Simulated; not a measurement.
AlP:
```cif
data_AlP
_chemical_formula_sum 'Al1 P1'
_space_group_name_H-M_alt 'P 1'
_space_group_IT_number 1
_cell_length_a 3.87382
_cell_length_b 3.87382
_cell_length_c 3.87382
_cell_angle_alpha 60.000
_cell_angle_beta 60.000
_cell_angle_gamma 60.000
loop_
_space_group_symop_operation_xyz
  'x, y, z'
loop_
_atom_site_label
_atom_site_type_symbol
_atom_site_fract_x
_atom_site_fract_y
_atom_site_fract_z
_atom_site_occupancy
Al1 Al 0.00000 0.00000 0.00000 1
P1 P 0.25000 0.25000 0.25000 1
```

Relaxed with r²SCAN.

### Question
Decompose the optical modes at the zone centre into irreducible representations, and say which are infrared and Raman allowed.

### Answer
Point group -43m: Γ_opt = T2. Infrared: T2. Raman: T2.

### Question
Assign frequencies (DFPT, r²SCAN (plane waves, PAW); without the LO–TO term).

### Answer
T2 439 cm⁻¹.

Space group F-43m (zinc blende). Symmetry was held in the r²SCAN relaxation; phonons on a q-mesh show no instability.

Potentials: the earlier of the program's two PAW sets.
